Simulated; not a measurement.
Each is relaxed and computed with LDA in a plane-wave PAW code. Which is the only one with a gap?
A) LaSb, rock salt
B) LaTeCl, P4/nmm (La on 2c, Te on 2c, Cl on 2a)
C) LaB6, Pm-3m (La on 1a, B on 6f)
D) LaSi2, I4_1/amd (La on 4b, Si on 8e)

B, LaTeCl, P4/nmm (La on 2c, Te on 2c, Cl on 2a). LaTeCl: gap 0.36 eV (direct); LaSb: metal; LaSi2: metal; LaB6: metal. Standing as an ambient phase not checked: LaTeCl, P4/nmm (La on 2c, Te on 2c, Cl on 2a); LaSb, rock salt; LaSi2, I4_1/amd (La on 4b, Si on 8e). All cells were relaxed under the symmetry of their starts (and spin orders); stability against distortions was not tested throughout. Spin–orbit coupling is left out wherever it is not named.

Potentials: the later of the program's two PAW sets.
